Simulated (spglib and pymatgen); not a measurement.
SnSe in Fm-3m

Space group Fm-3m (No. 225); a = b = c = 6.021 Å, α = β = γ = 90.00°

| atom | site | symmetry | x | y | z |
|---|---|---|---|---|---|
| Sn | 4a | m-3m | 0.0000 | 0.0000 | 0.0000 |
| Se | 4b | m-3m | 0.5000 | 0.5000 | 0.5000 |

Question: What layers does a cut along (111) meet, and what is the surface unit cell?

Answer: Surface mesh 4.257 Å × 4.257 Å, angle 120.0°, area 15.70 Å². The stacking repeats (up to a lateral shift) every 3.476 Å. Layers (atoms within 0.1 Å grouped), per mesh:

```json
[
 {"layer": "1", "height (Å)": "0.00", "atoms": "Sn", "gap to next (Å)": "1.74"},
 {"layer": "2", "height (Å)": "1.74", "atoms": "Se", "gap to next (Å)": "1.74"}
]
```

Coordinates from mp-2693 of the Materials Project (computed, not measured). Worked out with spglib and pymatgen to 0.01 Å.
